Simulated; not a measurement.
The slice is one period of a {100} plane through atoms; its size isn't given.

Computed with PBEsol (plane waves to 420 eV, PAW, scalar-relativistic). These are valence fields of a PAW run, semicore shells included where kept as valence: close to a nucleus they are smooth pseudo fields.

```
|%@@@@%*=:.         .:=*%@@@@|
|@@@@%#*=:.         .:=*#%@@@|
|@@@@%*+-:           :-+*%@@@|
|@@%%#+=:.           .:=+#%%@|
|%%#*+=-:.   .....   .:-=+*#%|
|***+=-:. ..:::::::.. .:-=+**|
|===-::...::-=====-::...::-==|
|::::.. .:-=+*****+=-:. ..:::|
|...   .:-=+*#%%%#*+=-:.   ..|
|      .:=+#%%@@@%%#+=:.     |
|      :-+*%@@@@@@@%*+-:     |
|     .:=*#%@@@@@@@%#*=:.    |
|     .:=*%@@@@%@@@@%*=:.    |
|     .-=*%@@@%#%@@@%*=-.    |
|     .:=*%@@@@%@@@@%*=:.    |
|     .:=*#%@@@@@@@%#*=:.    |
|      :-+*%@@@@@@@%*+-:     |
|      .:=+#%%@@@%%#+=:.     |
|...   .:-=+*#%%%#*+=-:.   ..|
|::::.. .:-=+*****+=-:. ..:::|
|===-::...::-=====-::...::-==|
|***+=-:. ..:::::::.. .:-=+**|
|%%#*+=-:.   .....   .:-=+*#%|
|@@%%#+=:.           .:=+#%%@|
|@@@@%*+-:           :-+*%@@@|
|@@@@%#*=:.         .:=*#%@@@|
|%@@@@%*=:.         .:=*%@@@@|
|#%@@@%*=-.         .-=*%@@@%|
```
Scale: ten equal steps from -1.39 (start of ' ') to 0.33 (end of '@'), in the order ' .:-=+*#%@'. Values: log₁₀ of the valence density in e/Å³. The map has 28 points along u (one character each, u = 0 at the left) and 28 along v (v = 0 in the bottom row). The scale is logarithmic, as a density can span decades between atoms and voids.

```
|xxx%@@@*:    ...    :*@@@%xx|
|xxx@@@%+.     .     .+%@@@xx|
|%%@@@@#=.           .=#@@@@%|
|@@@@@%*:             :*%@@@@|
|@@@@%*-               -*%@@@|
|@@%#*-     ..:::..     -*#%@|
|**+=:     :=+***+=:     :=+*|
|::..     -*#%@@@%#*-     ..:|
|        -*%@@@@@@@%*-       |
|       :*%@@@@@@@@@%*:      |
|      .=#@@@@%%%@@@@#=.     |
|.     .+%@@@xxxxx@@@%+.     |
|..    :*@@@%xxxxx%@@@*:    .|
|...   :*@@@%xxxxx%@@@*:   ..|
|..    :*@@@%xxxxx%@@@*:    .|
|.     .+%@@@xxxxx@@@%+.     |
|      .=#@@@@%%%@@@@#=.     |
|       :*%@@@@@@@@@%*:      |
|        -*%@@@@@@@%*-       |
|::..     -*#%@@@%#*-     ..:|
|**+=:     :=+***+=:     :=+*|
|@@%#*-     ..:::..     -*#%@|
|@@@@%*-               -*%@@@|
|@@@@@%*:             :*%@@@@|
|%%@@@@#=.           .=#@@@@%|
|xxx@@@%+.     .     .+%@@@xx|
|xxx%@@@*:    ...    :*@@@%xx|
|xxx%@@@*:   .....   :*@@@%xx|
```
Scale: ten equal steps from 0.02 (start of ' ') to 0.87 (end of '@'), in the order ' .:-=+*#%@'. Values: electron localisation function (ELF). The map has 28 points along u (one character each, u = 0 at the left) and 28 along v (v = 0 in the bottom row). Points within 0.5 Å of a nucleus are blanked (x), as the pseudised field means little there.

### Question
Which relaxed crystal do these maps come from?
(A) Rb₂O (anti-fluorite)
(B) hypothetical ZrSe₂ (fluorite)
(C) hypothetical WGe₂ (fluorite type, space group Fm-3m)

### Answer
A, Rb₂O (anti-fluorite). Atoms on the slice: Rb at (0.50, 0.50); Rb at (0.00, 0.00)

All were relaxed with their symmetry unable to fall. Spin-orbit coupling is left out. The relaxation of Rb2O began in Pnnm and ended in this group. WGe2 is run without spin polarisation. WGe2 was placed on the fluorite prototype; in this space group it isn't among the measured cells at hand, so it is a hypothetical phase, unless it forms under other conditions. ZrSe2 is run without spin polarisation. ZrSe2 was placed on the fluorite prototype; in this space group it isn't among the measured cells at hand, so it is a hypothetical phase, unless it forms under other conditions; the measured ambient cells at hand have space group No. 164.
